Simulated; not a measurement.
**How far is this Ga₃BSb₂ from the hull?**

All numbers below come from DFT PBE, scalar-relativistic, plane waves, PAW. Settings: cutoff 420 eV, Γ-centred meshes spaced at most about 0.3 Å⁻¹, and about 0.25 Å⁻¹ or finer for metals (2π included), Gaussian smearing. No spin polarisation.

The zero of energy is the elements' standard structures at the same level; no fitted shifts are applied.

Temperature and zero-point effects are left out. These runs have no spin–orbit coupling, which can matter for Sb.

The competitors are the elements and 3 reference phases of this chemical system (from databases or known types: Ga3Sb, GaSb, GaSb3), relaxed at the same level; other known phases may be missing.

The candidate was reached from: LuB2Os3 type (P6/mmm).

```
Ga B Sb
1.0
     5.32386    0.00000    0.00000
    -2.66193    4.61060    0.00000
     0.00000    0.00000    5.70164
Ga B Sb
3 1 2
Direct
  0.00000 0.50000 0.50000
  0.50000 0.00000 0.50000
  0.50000 0.50000 0.50000
  0.00000 0.00000 0.00000
  0.66667 0.33333 0.00000
  0.33333 0.66667 0.00000
```

Q: Where does it stand against these competitors?

A: Not stable. Its formation energy is 0.823 eV/atom. The lowest competing mixture at this composition is this:

```tsv
phase	space group	source	share of atoms	ΔE_f (eV/atom)
Ga	-	element	0.1667	-0.0013
B	-	element	0.1667	0.000
GaSb	F-43m (No. 216)	Materials Project	0.6667	-0.166
```

The lowest database cell of Ga (-0.0013) lies slightly below the reference, hence the non-zero entry.

The mixture lies at -0.111 eV/atom, and the candidate lies 0.93 eV/atom above it. The candidate matches no cell in the subsets of the Crystallography Open Database and the Materials Project at hand. A phase this far over the hull is unlikely to be made.
